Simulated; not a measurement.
FeBiO3:
```yaml
crystal:
  lattice:
    - [5.13609, 0.00000, 0.00000]
    - [0.00000, 5.13609, 0.00000]
    - [0.00000, 0.00000, 4.68487]
  atoms:
    - { symbol: Fe, position: [0.00000, 0.00000, 0.47213] }
    - { symbol: Fe, position: [0.50000, 0.50000, 0.47213] }
    - { symbol: Bi, position: [0.00000, 0.50000, 0.03482] }
    - { symbol: Bi, position: [0.50000, 0.00000, 0.03482] }
    - { symbol: O, position: [0.50000, 0.50000, 0.86314] }
    - { symbol: O, position: [0.00000, 0.00000, 0.86314] }
    - { symbol: O, position: [0.25000, 0.75000, 0.33596] }
    - { symbol: O, position: [0.25000, 0.25000, 0.33596] }
    - { symbol: O, position: [0.75000, 0.25000, 0.33596] }
    - { symbol: O, position: [0.75000, 0.75000, 0.33596] }
```

Relaxed with LDA. Special points in fractions of this cell's reciprocal vectors: Γ (0.000, 0.000, 0.000); X (0.000, 0.500, 0.000); M (0.500, 0.500, 0.000); Z (0.000, 0.000, 0.500); R (0.000, 0.500, 0.500); A (0.500, 0.500, 0.500).

List the band energies nearest the Fermi level at these points for LDA (plane waves, PAW).

In eV from the Fermi level; about four levels below and three above (degenerate sets whole), none deeper than 8.9 eV; points with the same levels are listed once.

| k | below | above |
|---|---|---|
| Γ ↑ | -1.51 -1.51 -1.45 -0.05 -0.01 | 1.13 1.13 1.46 |
| X ↑ | -1.78 -1.41 -0.99 -0.84 | 0.22 0.96 1.32 |
| M ↑ | -1.13 -1.13 -1.11 -0.98 | 0.60 0.94 1.15 |
| Z ↑ | -1.86 -1.86 -0.47 -0.01 | 0.39 0.69 0.94 0.94 |
| R ↑ | -1.75 -1.43 -0.49 -0.41 | 0.38 0.92 1.21 |
| A ↑ | -0.94 -0.94 -0.67 -0.50 | 0.44 1.16 1.16 |

Space group P4mm. The workflow started from a Materials Project entry (that database holds measured and hypothetical structures alike); the Crystallography Open Database copy checked does not list it. It is not the phase usual at ambient conditions (space group No. 161). Symmetry was held in the LDA relaxation, as lowered by the spin order; its stability against distortions is not shown here. The run started spin-polarised. The final state is antiferromagnetic (C-type: neighbouring Fe antiparallel in the ab plane, parallel along c), chosen from 5 collinear starts compared on coarse meshes (ties went to the first, and starts can fall back to one state), not a proven ground state. No Hubbard U is applied. Tetragonal BiFeO3, as grown in strained films, is an insulator; the levels at the Fermi energy here reflect LDA without U, which can close a gap. Point labels and valley counts follow the cell and symmetry of the run, lower than the named group. Spin–orbit coupling is left out wherever it is not named.

Potentials: the later of the program's two PAW sets.
